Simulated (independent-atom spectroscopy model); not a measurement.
Calculated thin-foil intensities (RBEB ionisation, xraylib yields and rates) for an ideal detector. Only a fixed set of main lines is modelled (Kα, Kβ; from Sc Lℓ, Lη, Lα, Lβ1-4,6,15, Lγ1-3; from Gd Mα and Mβ, which are rough), and Siegbahn partners within 80 eV are merged at their weighted mean. Lines under 0.5 % are left out. Conditions: 100 keV beam, spectrum up to 20 keV.

Q: Every element of the compound shows at least one peak. Which elements are present, and in what ratio?

```tsv
energy (keV)	relative intensity
2.377	2.0
2.519	0.58
2.696	52.9
2.834	19.2
2.905	3.7
2.906	4.4
3.001	3.5
3.112	1.1
3.144	1.3
3.286	100.0
3.364	0.77
3.487	39.1
3.559	10.1
3.608	0.74
3.714	11.0
3.922	4.4
4.160	1.9
4.633	1.8
5.146	0.53
5.228	44.9
5.722	19.5
5.723	2.9
5.829	4.4
6.090	7.4
6.604	3.3
6.894	1.7
```

In this model the signal per atom, relative to the largest, is 1.00 for the peak at 2.696, 0.944 for the peak at 3.286, 0.848 for the peak at 5.228.

A: NdIn₂Rh. Assignments: 2.377 Rh Lℓ, 2.519 Rh Lη, 2.696 Rh Lα1,2, 2.834 Rh Lβ1, 2.905 In Lℓ, 2.906 Rh Lβ3,4, 3.001 Rh Lβ2,15, 3.112 In Lη, 3.144 Rh Lγ1, 3.286 In Lα1,2, 3.364 Rh Lγ2,3, 3.487 In Lβ1, 3.559 In Lβ3,4, 3.608 In Lβ6, 3.714 In Lβ2,15, 3.922 In Lγ1, 4.160 In Lγ2,3, 4.633 Nd Lℓ, 5.146 Nd Lη, 5.228 Nd Lα1,2, 5.722 Nd Lβ1, 5.723 Nd Lβ4, 5.829 Nd Lβ3, 6.090 Nd Lβ2,15, 6.604 Nd Lγ1, 6.894 Nd Lγ2,3. Intensity over signal per atom gives Rh 52.9/1.00 ≈ 53, In 100.0/0.944 ≈ 110, Nd 44.9/0.848 ≈ 53, in the ratio 1 : 2 : 1.
